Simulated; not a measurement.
Relaxed candidate structures of Co2P:

A. Pnma (No. 62), oP12; a = 5.415 Å, b = 3.470 Å, c = 6.527 Å, α = 90.00°, β = 90.00°, γ = 90.00°; Co 4c (0.032, 0.750, 0.330); Co 4c (0.355, 0.250, 0.435); P 4c (0.250, 0.250, 0.121); non-magnetic

B. P-62m (No. 189), hP9; a = b = 5.6557 Å, c = 3.3598 Å, α = β = 90.00°, γ = 120.00°; Co 3g (0.399, 0.399, 0.500); Co 3f (0.000, 0.258, 0.000); P 1b (0.000, 0.000, 0.500); P 2c (0.333, 0.667, 0.000); ferromagnetic

C. R3m, hexagonal axes (No. 160), hR6; a = b = 4.920 Å, c = 9.498 Å, α = β = 90.00°, γ = 120.00°; P 3a (0.000, 0.000, 0.758); Co 3a (0.000, 0.000, 0.529); P 3a (0.000, 0.000, 0.118); Co 9b (0.335, 0.167, 0.282); ferromagnetic

### Question
Put the candidates in order of energy per atom, lowest first, for PBEsol (plane waves to 420 eV, PAW, scalar-relativistic).

### Answer
A (reference, the lowest among the structures calculated here), B (+0.03 eV/atom), C (+0.52 eV/atom)

Each run could gain symmetry but not lose that of its start, so entries can be saddle points. From databases, or of a type measured for this composition: Pnma, oP12, non-magnetic; P-62m, hP9, ferromagnetic; the others are generated cells (placed on structure types, drawn at random, substituted or restacked) that were not matched to a known phase here. Each structure is listed in the lowest spin state found for it. Energies are at zero temperature and pressure, without zero-point motion. Spin states reached: non-magnetic, ferromagnetic; non-magnetic ones ran without spin or lost their moments; spin orders were not searched systematically.
